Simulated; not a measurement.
An input:

Input:
```yaml
crystal:
  lattice:
    - [0.0, 2.1825231917, 2.1825231917]
    - [2.1825231917, 0.0, 2.1825231917]
    - [2.1825231917, 2.1825231917, 0.0]
  atoms:
    - { symbol: Al, position: [0.0, 0.0, 0.0] }
    - { symbol: N, position: [0.25, 0.25, 0.25] }
kpoints:
  mp_grid: { grid: [8, 8, 8] }
  band_path:
    path:
      - [[0.0, 0.0, 0.0], [0.5, 0.0, 0.5], [0.625, 0.25, 0.625]]  # Γ-X-U
      - [[0.375, 0.375, 0.75], [0.0, 0.0, 0.0], [0.5, 0.5, 0.5], [0.5, 0.25, 0.75], [0.5, 0.0, 0.5]]  # K-Γ-L-W-X
      - [[0.0, 0.0, 0.0], [0.0, 0.5, 0.5]]
    npoints: 5
hamiltonian:
  xc: hse06
  pseudopotentials: { paw: { folder: ./paw }, kind: paw }
scf:
  n_extra_bands: 8
  occupations: { method: fixed }
checkpoint: { write: static.run }
output:
  forces: true
  stress: true
  eigenvalues: true
  dos:
    e_range: [-15.0, 12.0]
    de: 0.05
    projected: { site_lists: { cell: [Al, N] } }
```

### Question
How many symmetry operations and irreducible k-points will the run report?

### Answer
24 operations, 29 of 512 k-points.

### Question
With a cutoff of 420 eV, how many plane waves at Γ?

### Answer
411.

It took about 4 core-minutes (a rough figure) on shared server cores.

Space group F-43m (zinc blende). The cell was relaxed with HSE06 under the symmetry of its start.

Potentials: the earlier of the program's two PAW sets. The files were generated under PBE; for other functionals the program regenerates the frozen cores, and for LDA and PBEsol the local potential too.

The program is a plane-wave DFT code.
